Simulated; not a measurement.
Ti₂F₂N:
```yaml
crystal:
  lattice:
    - [3.06112, 0.00000, 0.00000]
    - [-1.53056, 2.65101, 0.00000]
    - [0.00000, 0.00000, 36.00000]
  atoms:
    - { symbol: F, position: [0.33333, 0.66667, 0.43575] }
    - { symbol: Ti, position: [0.66667, 0.33333, 0.47041] }
    - { symbol: N, position: [0.00000, 0.00000, 0.50000] }
    - { symbol: Ti, position: [0.33333, 0.66667, 0.52959] }
    - { symbol: F, position: [0.66667, 0.33333, 0.56425] }
```
Free-standing layer in the xy plane with vacuum along z and no interaction between images.

Relaxed with PBE. Special points in fractions of this cell's reciprocal vectors: Γ (0.000, 0.000, 0.000); M (0.500, 0.000, 0.000); K (0.333, 0.333, 0.000).

### Question
List the band energies nearest the Fermi level at these points for PBE in a plane-wave PAW code.

### Answer
In eV from the Fermi level; about four levels below and three above (degenerate sets whole), none deeper than 8.9 eV; points with the same levels are listed once.

```json
[
 {"k": "Γ", "below": "-4.87 -4.87 -0.67 -0.67", "above": "0.13 1.34 1.34 1.34"},
 {"k": "M", "below": "-6.03 -5.23 -5.22 -2.25", "above": "1.21 1.23 1.63"},
 {"k": "K", "below": "-6.04 -6.04 -5.32 -0.09", "above": "0.03 0.03 1.70 1.70"}
]
```

Space group P-3m1 (M2XT2 MXene (fcc sites)-type). The layer was typed in or built on a layer type; whether it exists free-standing was not checked. The cell was relaxed with PBE under the symmetry of its start; whether a distortion lowers the energy is not shown. The workflow began spin-polarised and lost its moments. The compound may be a true metal, but semilocal functionals without U, or a wrong spin order, can also close a gap.

Potentials: the later of the program's two PAW sets.
